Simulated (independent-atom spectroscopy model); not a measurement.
X-ray reflectivity of Al / SiO₂

Model calculation of the specular X-ray reflectivity by Parratt recursion with Névot-Croce roughness and Henke factors; no beam divergence or background; θ is the grazing angle of incidence, not 2θ. Photon energy 8047.8 eV; layers from the top.

```
layer  density (g/cm³)  thickness (nm)  roughness of its top (nm)
   Al             2.64            1.65                       0.55
 SiO₂              2.2       substrate                       0.16
```

```
θ (°)  log₁₀ R
  0.1    -0.01
 0.15    -0.01
  0.2    -0.03
 0.25    -0.96
  0.3    -1.48
 0.35    -1.84
  0.4    -2.12
 0.45    -2.35
  0.5    -2.55
 0.55    -2.73
  0.6    -2.90
 0.65    -3.04
  0.7    -3.18
 0.75    -3.31
  0.8    -3.43
 0.85    -3.54
  0.9    -3.65
 0.95    -3.76
    1    -3.86
 1.05    -3.96
  1.1    -4.06
 1.15    -4.16
  1.2    -4.25
 1.25    -4.35
  1.3    -4.44
 1.35    -4.53
  1.4    -4.63
 1.45    -4.72
  1.5    -4.82
 1.55    -4.92
  1.6    -5.02
 1.65    -5.12
  1.7    -5.22
 1.75    -5.32
  1.8    -5.43
 1.85    -5.54
  1.9    -5.65
 1.95    -5.77
    2    -5.89
 2.05    -6.01
```

The reflectivity stays below one half from 0.25° on. Away from its ends the grid shows no minima deeper than 0.02 in log₁₀ R, and log₁₀ R is -6.0 at 2.05°.
